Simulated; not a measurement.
Input:

Input:
```yaml
crystal:
  lattice:
    - [-2.9159, 2.9159, 1.59095]
    - [2.9159, -2.9159, 1.59095]
    - [2.9159, 2.9159, -1.59095]
  atoms:
    - { symbol: Sn, position: [0.75, 0.25, 0.5] }
    - { symbol: Sn, position: [0.0, 0.0, 0.0] }
kpoints:
  mp_grid: { grid: [12, 12, 12] }
hamiltonian:
  xc: r2scan
  dispersion: d4
  pseudopotentials: { kind: paw }
scf:
  occupations: { method: gaussian, width: 0.1 }
relax:
  f_tol: 0.02
  max_steps: 150
  cell: {}
output: { eigenvalues: true }
```

Output (shortened):

```
Pseudopotential: Sn, paw, valence charge 14
Functional definition: r2SCAN
Crystal: 2 atoms, lattice volume = 54.108 Å³
Basis set: ecut = 500 eV, 1365 PW (Γ), exchange–correlation on 144×144×144 points (64 copies of the dense FFT grid, shifted against one another)
Bands: 18, of which v1, the nominal top of the filled ones, is band 14 counted from 1 (13 counted from 0)
Symmetry: 16 space group operations
Space group: I41/amd (ITA 141), of the structure as read, at distance tolerance 3.8e-5 Å
k-points: 163 of 1728
SCF iter   1: F=—  HF=-12077.288476 eV  |F-HF|=—  |Δ(HF+E_count)|=         —  Δρ=5.57e-3  dr2=7.12e-3  dr2_τ=1.76e-3  ethr=1.77e-3  ⟨swp⟩=5.6  Hψ=14614  notcnv=0
preconditioner: auto → Kerker (q_TF=auto, 2.445 Å⁻¹)
SCF iter   2: F=—  HF=-12077.309310 eV  |F-HF|=—  |Δ(HF+E_count)|=   2.08e-2  Δρ=2.69e-3  dr2=1.98e-3  dr2_τ=4.16e-5  ethr=2.54e-5  ⟨swp⟩=2.0  Hψ=6904  notcnv=0  defer=22
SCF iter   3: F=—  HF=-12077.310078 eV  |F-HF|=—  |Δ(HF+E_count)|=   7.68e-4  Δρ=9.48e-4  dr2=3.34e-4  dr2_τ=1.22e-5  ethr=7.07e-6  ⟨swp⟩=2.0  Hψ=3419  notcnv=0  defer=22
SCF iter   4: F=—  HF=-12077.310154 eV  |F-HF|=—  |Δ(HF+E_count)|=   7.51e-5  Δρ=1.86e-4  dr2=2.39e-5  dr2_τ=1.33e-7  ethr=1.19e-6  ⟨swp⟩=2.8  Hψ=5195  notcnv=0  defer=22
SCF iter   5: F=—  HF=-12077.310168 eV  |F-HF|=—  |Δ(HF+E_count)|=   1.43e-5  Δρ=7.85e-5  dr2=2.96e-6  dr2_τ=7.48e-8  ethr=8.52e-8  ⟨swp⟩=2.7  Hψ=4888  notcnv=0  defer=22
SCF iter   6: F=-12077.310169 eV  HF=-12077.310169 eV  |F-HF|=3.83e-8  |Δ(HF+E_count)|=   1.08e-6  Δρ=1.35e-5  dr2=7.69e-8  dr2_τ=2.48e-9  ethr=3.57e-10  ⟨swp⟩=4.5  Hψ=13882  notcnv=0
SCF 1 converged in 6 iterations: F = -12077.310169 eV  dr2 = 7.69e-8
relax step   1: F+E_penalty+E_count = -12077.31016899 eV  Δ(F+E_penalty+E_count) = +0.000e0 eV  max|allowed force component| = 1.735e-18 eV/Å  Δτ_max = 0.0000 Å  P = +0.302 GPa  Ω = 54.108 Å³  (6 SCF iters, dr2 threshold 1.00e-7 eV, accepted)
Crystal: 2 atoms, lattice volume = 54.541 Å³
Basis set: ecut = 500 eV, 1389 PW (Γ), exchange–correlation on 144×144×144 points (64 copies of the dense FFT grid, shifted against one another)
iter 1 solved again at ethr=1.77e-7 eV; its pass at ethr=3.10e-3 eV (dr2=4.96e-5 eV) is discarded
SCF iter   1: F=—  HF=-12077.309197 eV  |F-HF|=—  |Δ(HF+E_count)|=         —  Δρ=1.92e-4  dr2=2.23e-5  dr2_τ=3.58e-4  ethr=1.77e-7  ⟨swp⟩=4.0  Hψ=19443  notcnv=0
preconditioner: auto → Kerker (q_TF=auto, 2.441 Å⁻¹)
SCF iter   2: F=—  HF=-12077.310498 eV  |F-HF|=—  |Δ(HF+E_count)|=   1.30e-3  Δρ=1.79e-4  dr2=1.36e-5  dr2_τ=8.24e-8  ethr=7.95e-8  ⟨swp⟩=2.8  Hψ=5426  notcnv=0
SCF iter   3: F=—  HF=-12077.310503 eV  |F-HF|=—  |Δ(HF+E_count)|=   4.82e-6  Δρ=7.85e-5  dr2=2.96e-6  dr2_τ=4.75e-8  ethr=4.84e-8  ⟨swp⟩=1.1  Hψ=2985  notcnv=0
SCF iter   4: F=-12077.310504 eV  HF=-12077.310504 eV  |F-HF|=3.90e-8  |Δ(HF+E_count)|=   1.33e-6  Δρ=1.51e-5  dr2=1.02e-7  dr2_τ=1.84e-9  ethr=7.14e-10  ⟨swp⟩=4.5  Hψ=14629  notcnv=0
SCF 2 converged in 4 iterations: F = -12077.310504 eV  dr2 = 1.02e-7
relax step   2: F+E_penalty+E_count = -12077.31050442 eV  Δ(F+E_penalty+E_count) = -3.354e-4 eV  max|allowed force component| = 0.000e0 eV/Å  Δτ_max = 0.0000 Å  P = -0.167 GPa  Ω = 54.541 Å³  energy of the carried Pulay correction = -1.093e-5 eV  (4 SCF …
Crystal: 2 atoms, lattice volume = 54.396 Å³
iter 1 solved again at ethr=6.03e-9 eV; its pass at ethr=3.10e-3 eV (dr2=1.69e-6 eV) is discarded
SCF iter   1: F=—  HF=-12077.310462 eV  |F-HF|=—  |Δ(HF+E_count)|=         —  Δρ=4.33e-5  dr2=5.04e-7  dr2_τ=3.32e-5  ethr=6.03e-9  ⟨swp⟩=3.5  Hψ=18608  notcnv=0
preconditioner: auto → Kerker (q_TF=auto, 2.442 Å⁻¹)
SCF iter   2: F=—  HF=-12077.310590 eV  |F-HF|=—  |Δ(HF+E_count)|=   1.28e-4  Δρ=5.05e-5  dr2=8.03e-7  dr2_τ=4.54e-9  ethr=1.80e-9  ⟨swp⟩=3.0  Hψ=5783  notcnv=0
SCF iter   3: F=—  HF=-12077.310590 eV  |F-HF|=—  |Δ(HF+E_count)|=   3.35e-7  Δρ=3.12e-5  dr2=3.31e-7  dr2_τ=2.12e-9  ethr=1.80e-9  ⟨swp⟩=1.0  Hψ=2934  notcnv=0
SCF iter   4: F=-12077.310591 eV  HF=-12077.310590 eV  |F-HF|=2.12e-8  |Δ(HF+E_count)|=   1.94e-7  Δρ=8.29e-6  dr2=3.15e-8  dr2_τ=2.88e-10  ethr=3.01e-10  ⟨swp⟩=3.4  Hψ=10533  notcnv=0
SCF 3 converged in 4 iterations: F = -12077.310591 eV  dr2 = 3.15e-8
relax step   3: F+E_penalty+E_count = -12077.31059051 eV  Δ(F+E_penalty+E_count) = -8.608e-5 eV  max|allowed force component| = 3.469e-18 eV/Å  Δτ_max = 0.0000 Å  P = -0.016 GPa  Ω = 54.396 Å³  energy of the carried Pulay correction = -7.280e-6 eV  (4 SCF …
Crystal: 2 atoms, lattice volume = 54.396 Å³
iter 1 solved again at ethr=3.42e-7 eV; its pass at ethr=3.10e-3 eV (dr2=9.58e-5 eV) is discarded
SCF iter   1: F=—  HF=-12077.310598 eV  |F-HF|=—  |Δ(HF+E_count)|=         —  Δρ=8.36e-6  dr2=3.25e-8  dr2_τ=1.59e-9  ethr=3.42e-7  ⟨swp⟩=2.6  Hψ=21474  notcnv=0
preconditioner: auto → Kerker (q_TF=auto, 2.442 Å⁻¹)
SCF iter   2: F=—  HF=-12077.310598 eV  |F-HF|=—  |Δ(HF+E_count)|=   2.14e-7  Δρ=6.02e-6  dr2=1.60e-8  dr2_τ=2.69e-10  ethr=1.16e-10  ⟨swp⟩=2.9  Hψ=5832  notcnv=0
SCF iter   3: F=—  HF=-12077.310598 eV  |F-HF|=—  |Δ(HF+E_count)|=   9.94e-9  Δρ=2.12e-6  dr2=2.52e-9  dr2_τ=1.22e-10  ethr=5.73e-11  ⟨swp⟩=2.0  Hψ=3480  notcnv=0
SCF iter   4: F=—  HF=-12077.310598 eV  |F-HF|=—  |Δ(HF+E_count)|=   1.45e-9  Δρ=6.03e-7  dr2=1.74e-10  dr2_τ=5.62e-12  ethr=8.99e-12  ⟨swp⟩=2.0  Hψ=3640  notcnv=0
SCF iter   5: F=-12077.310598 eV  HF=-12077.310598 eV  |F-HF|=9.09e-12  |Δ(HF+E_count)|=  3.82e-11  Δρ=1.15e-7  dr2=9.67e-12  dr2_τ=8.35e-13  ethr=1.00e-12  ⟨swp⟩=4.8  Hψ=14828  notcnv=0
SCF 4 converged in 5 iterations: F = -12077.310598 eV  dr2 = 9.67e-12
relax step   4: F+E_penalty+E_count = -12077.31059797 eV  Δ(F+E_penalty+E_count) = -7.462e-6 eV  max|allowed force component| = 3.469e-18 eV/Å  Δτ_max = 0.0000 Å  P = -0.016 GPa  Ω = 54.396 Å³  stress off target by 4.71e-2 GPa  SCF on the basis re-selected at …
basis re-selected at this cell: Δ(F+E_penalty+E_count) = -7.462e-6 eV, ΔP =  0.000 GPa vs the last step
the relaxation is at rest under the 16 symmetry operations that the run kept from its start: a minimum is not shown …
SCF converged after 5 iterations
Stability not checked: this state was not tested for a lower state beside it, because too few of the mixer's solves of this state at the end of the SCF gave a …
Free energy (F): -12077.310598 eV
Harris-Foulkes:  -12077.310598 eV  (|F-HF|=9.09e-12)
Internal energy: -12077.306267 eV  (E = F + TS)
E sigma→0 (E₀):  -12077.308432 eV
Entropy (-TS):   -0.004331 eV (-2.166 meV/atom)
Fermi energy:    10.642016 eV
--- Per-component energies (eV) ---
  E_band       = -183.257370
  E_kinetic    = 372.943908
  E_local      = -1703.830424  (includes V_loc(G=0)·N_el)
  E_nonlocal   = -65.591987
  E_hartree    = 1068.442441
  E_xc         = -749.400939
  E_vxc        = -209.058267  (∫ρ·V_xc dr)
  E_paw        = -8318.616594  (= ΣΔE_a)
  E_vpaw       = -727.881617  (= ΣTr[D̂ρ^β])
  E_aug_tail   = -0.000001  (compensation charges beyond the density's cutoff)
  E_vtau       = 13.276291  (kinetic-family band-sum trace: ∫τ·v_τ [+ j·A + Jᵃ·Aᵃ] dr)
  E_ewald      = -2682.445910
  E_disp       = -0.277403  (pairwise vdW)
  E_core_change = 1.470640  (= ΣΔE_core)
  E_smearing   = -0.004331  (= −TS)
  E_closure    = 0.000000  (closes the sum)
  Σ components = -12077.310598   (vs F -12077.310598, Δ=0.00e0)
  [band-id]    e_kinetic+e_local+e_nonlocal+2·e_hartree+e_vxc+e_vpaw+e_augmentation_tail+e_vtau = -183.257212   (vs E_band -183.257370, Δ=1.58e-4)
--- Forces (eV/Å), atoms counted from 1 ---
  atom   1  Sn     0.00000000     0.00000000     0.00000000
  atom   2  Sn     0.00000000     0.00000000     0.00000000
  max |Σ_I F_I| component: 2.08e-17 eV/Å
--- Stress (GPa, compression-positive) ---
       -0.000731       0.000000       0.000000
        0.000000      -0.000731       0.000000
        0.000000       0.000000      -0.047090
  P = ⅓ Tr σ = -0.0162 GPa (-0.162 kbar)
--- Band table (eV; the first three rows and the last of 163) ---
  k-point 0: bands = ["-11.7727", "-11.6851", "-11.6381", "-11.6291", "-11.4647", "-11.4647", "-11.4547", "-11.4547", "-11.3616", "-11.2466", "-1.0084", "6.9614", "8.4796", "8.4796", "13.9895", "17.1690", "17.1690", "17.8965"]
  k-point 1: bands = ["-11.7665", "-11.6862", "-11.6334", "-11.6325", "-11.4677", "-11.4614", "-11.4530", "-11.4524", "-11.3653", "-11.2529", "-0.9428", "6.3340", "8.5580", "8.9933", "14.2824", "16.5020", "16.8177", "17.8989"]
  k-point 2: bands = ["-11.7486", "-11.6890", "-11.6430", "-11.6179", "-11.4771", "-11.4530", "-11.4489", "-11.4457", "-11.3759", "-11.2707", "-0.7457", "5.2643", "8.7922", "9.7484", "15.1339", "15.3936", "16.0063", "17.6833"]
  k-point 162: bands = ["-11.6985", "-11.6985", "-11.4928", "-11.4928", "-11.4787", "-11.4787", "-11.4616", "-11.4616", "-11.4501", "-11.4501", "2.7604", "2.7604", "5.6147", "5.6147", "16.0260", "16.0260", "20.5401", "20.5401"]
--- Relaxed structure (3 steps of the walk, 3 accepted, 1 SCFs on fresh bases) ---
  F+E_penalty+E_count = -12077.31059797 eV   max|allowed force component| = 3.469e-18 eV/Å   (the final SCF, on the basis selected at the relaxed cell)
  cell:  # Å, volume = 54.3956 Å³
    - [-2.924741961673908, 2.924741961673908, 1.589749950766278]
    - [2.924741961673908, -2.924741961673908, 1.589749950766278]
    - [2.924741961673908, 2.924741961673908, -1.589749950766278]
  atoms:
    - { symbol: Sn, position: [0.7499999999999999, 0.25, 0.5] }
    - { symbol: Sn, position: [0.0, 0.0, 0.0] }
```

Cost: around 100 core-seconds (rough) on shared cores.

Space group I4_1/amd (β-Sn type). Symmetry was held in the r²SCAN+D4 relaxation. The pairwise dispersion correction was not fitted to metals. Scalar-relativistic: spin–orbit coupling is off unless named, which matters more the heavier the elements.

Potentials: the later of the program's two PAW sets.

The program is a plane-wave DFT code.
